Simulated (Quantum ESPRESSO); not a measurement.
```cif
data_Mg2SSe
_chemical_formula_sum 'Mg2 S1 Se1'
_space_group_name_H-M_alt 'P-4m2'
_space_group_IT_number 115
_space_group_name_Hall 'P -4 -2'
_cell_length_a 4.09836
_cell_length_b 4.09836
_cell_length_c 5.78704
_cell_angle_alpha 90.000
_cell_angle_beta 90.000
_cell_angle_gamma 90.000
loop_
_atom_site_label
_atom_site_type_symbol
_atom_site_symmetry_multiplicity
_atom_site_Wyckoff_symbol
_atom_site_fract_x
_atom_site_fract_y
_atom_site_fract_z
_atom_site_occupancy
Mg1 Mg 2 g 0.00000 0.50000 0.26304 1
S1 S 1 d 0.00000 0.00000 0.50000 1
Se1 Se 1 b 0.50000 0.50000 0.00000 1
```

Cell and atoms were relaxed with PBEsol from Materials Project entry mp-1222122, within its symmetry.

Task: What does PBE (stringent potentials; Quantum ESPRESSO, PseudoDojo norm-conserving, 104 Ry, no spin-orbit coupling) give for the electronic structure near the Fermi level?

Result: The PBE gap is direct, 2.85 eV at Γ. Spin-orbit splittings are left out.

The structure is a Materials Project entry; no match was found in the copy of COD used, and its stability was not checked.
